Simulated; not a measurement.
# Relaxation: ZrMnF6

Input:

```yaml
crystal:
  lattice:
    - [5.347454, 0.041434, -0.018991]
    - [-2.637844, 4.556369, 0.000242]
    - [-0.041619, -3.061345, 4.914962]
  atoms:
    - { symbol: F, position: [0.246632, 0.893936, 0.764192] }
    - { symbol: F, position: [0.871758, 0.102356, 0.763256] }
    - { symbol: F, position: [0.650768, 0.517871, 0.763204] }
    - { symbol: F, position: [0.768722, 0.109144, 0.24163] }
    - { symbol: F, position: [0.133934, 0.889007, 0.234731] }
    - { symbol: F, position: [0.355411, 0.483433, 0.247215] }
    - { symbol: Zr, position: [0.000458, 0.002834, 0.996873] }
    - { symbol: Mn, position: [0.501838, 0.004771, 0.504662], spin: 4.5 }
kpoints:
  mp_grid: { grid: [4, 5, 4], shift: [0.5, 0.5, 0.0] }
magnetization:
  spin_polarized: true
scf:
  occupations: { method: fermi_dirac, width: 0.032 }
  lower_state_search: "off"
hamiltonian:
  pseudopotentials: { kind: paw }
  xc: pbe
  hubbard:
    sites: [{ species: Mn, l: d, u_eff: 2.33 }]
    projectors: all-electron-ortho-atomic
basis:
  ecutwfc: 420
  fft_grid_basis: typed
relax:
  max_steps: 80
  cell: { p_target: 0.0 }
output:
  forces: true
  stress: true
  eigenvalues: true
  populations: true
  elf: true
  write_potential: true
  volumetric_format: npy
  dos:
    e_range: [-12, 8]
    de: 0.05
    projected: { site_lists: { F: [F], Mn: [Mn], Zr: [Zr] } }
  bader: false
checkpoint:
  read: saved_state
```

Launch command:

```bash
dft run input.yaml --threads 2 --pin off --max-ram 4096MiB --backend cpu --events-out ev --progress --plain --runs-dir out
```

Origin of the cell: a cell with some sites substituted, so it need not be a known compound.

The saved state is a converged single point of the same cell, with its larger moments on Mn8 up.

Steps («new basis» is an SCF on plane waves selected anew at the same cell):

```
step  ΔF (meV/atom)  max force component (eV/Å)  P (GPa)  volume (Å³)  SCF iterations   step was
   1            0.0                       1.928     9.13       120.14               8   accepted
   2          -41.9                       0.435     0.24       127.42               8   accepted
   3          -43.3                       0.228    -0.14       128.33               6   accepted
   4          -44.0                       0.020     0.14       129.37               6   accepted
   5          -43.8                       0.006    -0.06       130.03               6   accepted
   6          -43.8                       0.000     0.00       129.87               6   accepted
   7          -52.2                       0.004     0.93       129.87               8  new basis
   8          -53.2                       0.056     0.15       134.12               7   accepted
   9          -50.1                       0.077    -0.72       140.02              10   accepted
  10          -51.1                       0.118     1.12       139.07               7   accepted
  11          -50.6                       0.004     0.02       140.58               6   accepted
  12          -59.5                       0.006     0.35       140.58               8  new basis
  13          -59.7                       0.006     0.08       142.61               7   accepted
  14          -59.5                       0.005    -0.01       143.63               8   accepted
  15          -58.9                       0.029    -0.33       144.82              11   accepted
  16          -59.2                       0.006    -0.06       144.37               6   accepted
  17          -59.3                       0.001     0.00       144.35               6   accepted
  18          -59.1                       0.010    -0.11       144.66               9   accepted
  19          -59.2                       0.004    -0.01       144.51               6   accepted
  20          -61.4                       0.004     0.07       144.51               6  new basis
  21          -61.5                       0.000     0.01       144.63               6   accepted
  22          -61.5                       0.000     0.02       144.63               5  new basis
```

Step 1, with forces in eV/Å:

```xyz
8
Lattice="5.347 0.041 -0.019 -2.638 4.556 0.000 -0.042 -3.061 4.915" Properties=species:S:1:pos:R:3:forces:R:3 pbc="T T T" step=1
F    -1.071    1.744    3.752    0.777    0.101   -0.523
F     4.360   -1.834    3.735   -1.483    1.928   -1.697
F     2.082    0.050    3.739   -0.330   -0.820   -0.568
F     3.813   -0.211    1.173   -1.074   -0.191    0.741
F    -1.639    3.338    1.151    0.792   -0.944    0.758
F     0.615    1.461    1.208    0.279    0.804    0.510
Zr   -0.047   -3.039    4.900    1.084   -0.831    1.103
Mn    2.650   -1.502    2.471   -0.045   -0.047   -0.324
```

Step 2, with forces in eV/Å:

```xyz
8
Lattice="5.480 0.019 -0.002 -2.724 4.697 -0.008 -0.013 -3.147 4.946" Properties=species:S:1:pos:R:3:forces:R:3 pbc="T T T" step=2
F    -1.087    1.828    3.762   -0.117    0.014    0.051
F     4.445   -1.893    3.764   -0.274    0.309   -0.290
F     2.184    0.016    3.765    0.014    0.130    0.071
F     3.893   -0.261    1.208   -0.046   -0.042    0.031
F    -1.650    3.429    1.161    0.006    0.051    0.004
F     0.601    1.533    1.217   -0.057   -0.092   -0.105
Zr   -0.010   -3.132    4.945    0.435   -0.339    0.365
Mn    2.726   -1.559    2.486    0.039   -0.032   -0.127
```

Step 3, with forces in eV/Å:

```xyz
8
Lattice="5.504 0.014 0.004 -2.740 4.729 -0.009 -0.005 -3.165 4.928" Properties=species:S:1:pos:R:3:forces:R:3 pbc="T T T" step=3
F    -1.101    1.854    3.746   -0.083    0.016    0.034
F     4.461   -1.912    3.753   -0.145    0.116   -0.134
F     2.216    0.021    3.752    0.013    0.112    0.062
F     3.914   -0.279    1.210   -0.022   -0.036    0.020
F    -1.651    3.461    1.163   -0.026    0.076   -0.015
F     0.589    1.541    1.208   -0.045   -0.073   -0.066
Zr    0.004   -3.156    4.934    0.228   -0.184    0.138
Mn    2.743   -1.573    2.475    0.080   -0.028   -0.039
```

Step 4, with forces in eV/Å:

```xyz
8
Lattice="5.525 0.015 0.002 -2.750 4.757 0.003 -0.008 -3.173 4.912" Properties=species:S:1:pos:R:3:forces:R:3 pbc="T T T" step=4
F    -1.129    1.910    3.740   -0.013   -0.009    0.008
F     4.446   -1.930    3.742    0.016   -0.008    0.010
F     2.258    0.042    3.739   -0.005    0.016    0.005
F     3.936   -0.319    1.197    0.010    0.008   -0.007
F    -1.639    3.520    1.191   -0.020    0.010   -0.008
F     0.548    1.548    1.197    0.004   -0.013   -0.005
Zr    0.011   -3.177    4.921    0.003   -0.003   -0.001
Mn    2.777   -1.583    2.466    0.005   -0.001    0.000
```

Step 7, with forces in eV/Å:

```xyz
8
Lattice="5.537 0.015 0.001 -2.756 4.767 0.002 -0.009 -3.181 4.910" Properties=species:S:1:pos:R:3:forces:R:3 pbc="T T T" step=7
F    -1.137    1.920    3.738   -0.002   -0.001    0.001
F     4.453   -1.941    3.742    0.003   -0.002    0.003
F     2.269    0.044    3.735    0.000    0.004    0.002
F     3.949   -0.327    1.195    0.002    0.001   -0.001
F    -1.642    3.535    1.191   -0.003    0.002   -0.003
F     0.542    1.549    1.198    0.000   -0.004   -0.002
Zr    0.011   -3.185    4.920    0.000    0.000    0.000
Mn    2.784   -1.587    2.465    0.000    0.000    0.000
```

Step 8, with forces in eV/Å:

```xyz
8
Lattice="5.634 0.007 0.001 -2.811 4.864 0.004 -0.004 -3.241 4.887" Properties=species:S:1:pos:R:3:forces:R:3 pbc="T T T" step=8
F    -1.198    2.019    3.717   -0.026    0.024    0.008
F     4.494   -2.051    3.728    0.056   -0.052    0.029
F     2.384    0.046    3.714    0.018    0.009    0.013
F     4.053   -0.399    1.189    0.050   -0.018   -0.019
F    -1.641    3.678    1.192   -0.001    0.017    0.002
F     0.471    1.578    1.193   -0.013   -0.034   -0.026
Zr    0.018   -3.249    4.896   -0.039    0.046    0.007
Mn    2.844   -1.623    2.455   -0.045    0.007   -0.013
```

Step 9, with forces in eV/Å:

```xyz
8
Lattice="5.764 0.002 0.000 -2.880 4.989 -0.003 -0.003 -3.331 4.871" Properties=species:S:1:pos:R:3:forces:R:3 pbc="T T T" step=9
F    -1.300    2.181    3.697    0.019    0.004   -0.002
F     4.553   -2.232    3.700   -0.030   -0.038    0.024
F     2.560    0.037    3.702    0.052    0.004   -0.006
F     4.215   -0.530    1.186    0.010    0.008   -0.009
F    -1.636    3.885    1.192    0.077    0.010    0.011
F     0.359    1.618    1.182   -0.047   -0.027   -0.001
Zr    0.020   -3.338    4.882   -0.033    0.023   -0.021
Mn    2.910   -1.672    2.446   -0.047    0.017    0.004
```

Step 10, with forces in eV/Å:

```xyz
8
Lattice="5.741 0.006 0.004 -2.865 4.961 0.001 -0.002 -3.308 4.877" Properties=species:S:1:pos:R:3:forces:R:3 pbc="T T T" step=10
F    -1.314    2.229    3.715    0.118    0.035   -0.091
F     4.492   -2.269    3.716   -0.091    0.083   -0.095
F     2.629    0.040    3.715   -0.030   -0.118   -0.091
F     4.227   -0.577    1.186   -0.115   -0.038    0.090
F    -1.578    3.920    1.186    0.092   -0.085    0.093
F     0.286    1.611    1.185    0.027    0.116    0.090
Zr    0.018   -3.313    4.887   -0.006    0.013    0.012
Mn    2.889   -1.655    2.451    0.006   -0.006   -0.007
```

Step 12, with forces in eV/Å:

```xyz
8
Lattice="5.765 0.006 0.003 -2.878 4.981 0.001 -0.002 -3.320 4.891" Properties=species:S:1:pos:R:3:forces:R:3 pbc="T T T" step=12
F    -1.322    2.244    3.722   -0.003    0.000    0.005
F     4.507   -2.282    3.722    0.005   -0.002    0.005
F     2.645    0.039    3.722   -0.002    0.003    0.006
F     4.247   -0.586    1.192    0.004    0.000   -0.005
F    -1.581    3.940    1.192   -0.003    0.001   -0.003
F     0.281    1.618    1.193    0.002   -0.003   -0.006
Zr    0.018   -3.325    4.900   -0.001    0.001   -0.001
Mn    2.902   -1.662    2.457   -0.001    0.001    0.000
```

Step 15, with forces in eV/Å:

```xyz
8
Lattice="5.878 0.001 0.002 -2.938 5.088 0.000 -0.001 -3.392 4.840" Properties=species:S:1:pos:R:3:forces:R:3 pbc="T T T" step=15
F    -1.454    2.462    3.678   -0.028   -0.011    0.016
F     4.500   -2.515    3.677    0.022   -0.016    0.015
F     2.896    0.040    3.679    0.004    0.029    0.016
F     4.434   -0.774    1.184    0.028    0.011   -0.016
F    -1.519    4.203    1.184   -0.023    0.018   -0.016
F     0.084    1.648    1.183   -0.004   -0.029   -0.016
Zr    0.020   -3.397    4.850    0.000   -0.002    0.000
Mn    2.959   -1.700    2.431    0.002    0.000    0.000
```

Step 18, with forces in eV/Å:

```xyz
8
Lattice="5.870 0.002 0.002 -2.933 5.080 0.000 -0.001 -3.387 4.849" Properties=species:S:1:pos:R:3:forces:R:3 pbc="T T T" step=18
F    -1.482    2.510    3.684   -0.005   -0.003    0.010
F     4.463   -2.561    3.684    0.006   -0.005    0.010
F     2.952    0.040    3.686    0.000    0.007    0.009
F     4.459   -0.824    1.187    0.005    0.003   -0.010
F    -1.487    4.247    1.187   -0.006    0.005   -0.010
F     0.024    1.646    1.185    0.000   -0.007   -0.009
Zr    0.019   -3.391    4.859    0.000    0.000    0.001
Mn    2.955   -1.697    2.435    0.000    0.000    0.000
```

Step 22, with forces in eV/Å:

```xyz
8
Lattice="5.885 0.001 0.002 -2.942 5.095 0.000 -0.001 -3.397 4.822" Properties=species:S:1:pos:R:3:forces:R:3 pbc="T T T" step=22
F    -1.489    2.517    3.661    0.000    0.000    0.000
F     4.475   -2.572    3.661    0.000    0.000    0.000
F     2.959    0.041    3.663    0.000    0.000    0.000
F     4.472   -0.827    1.182    0.000    0.000    0.000
F    -1.493    4.262    1.182    0.000    0.000    0.000
F     0.024    1.648    1.180    0.000    0.000    0.000
Zr    0.019   -3.402    4.832    0.000    0.000    0.000
Mn    2.962   -1.703    2.421    0.000    0.000    0.000
```

```yaml
Free_energy_lowered_by: 61.5 meV/atom
Volume_change: 20.38 %
Final_pressure: 0.02 GPa
Relaxation_steps_listed: 22
Gap_on_the_mesh: 4.22 eV
Site_moments_at_the_end_small_spheres_which_read_low: Mn8 +4.3 μB
Total_moment: 5.00 μB
```

Caveats: no dispersion correction, so spacings can come out too large where layers or molecules are weakly bound; the exchange-correlation potential is rough where the density is thin; the magnetic state was chosen at the start cell and may not be the lowest after relaxing.

Time: 6.1 min on 2 threads of Intel(R) Xeon(R) 6975P-C (Granite Rapids), on a shared host, peak memory 0.82 GiB, from a saved density.
